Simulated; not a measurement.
Input:

BN:
Space group P6₃mc (No. 186); a = b = 2.5586 Å, c = 8.4093 Å, α = β = 90.00°, γ = 120.00°

```tsv
atom	site	symmetry	x	y	z
B	2a	3m.	0.0000	0.0000	0.4998
B	2b	3m.	0.3333	0.6667	0.2505
N	2a	3m.	0.0000	0.0000	0.3132
N	2b	3m.	0.3333	0.6667	0.0622
```

This is the PBE-relaxed structure.

### Question
All from PBE (plane waves, PAW), unless another level is named. Give the electronic dielectric constant ε∞ (DFPT).

### Answer
4.60 (xx = yy), 4.70 (zz).

### Question
Give the Bader charges.

### Answer
B +2.16, N -2.17 to -2.16 e.

### Question
Next, the largest static χ(2) component?

### Answer
6.6 pm/V.

Space group P6_3mc. A made-up cell: these elements were put on the sites of a structure type. Its sites differ from those of the usual phase in this space group: another stacking or structure type. The PBE relaxation kept the symmetry of its start; phonons on a q-mesh show no instability.

Potentials: the later of the program's two PAW sets.
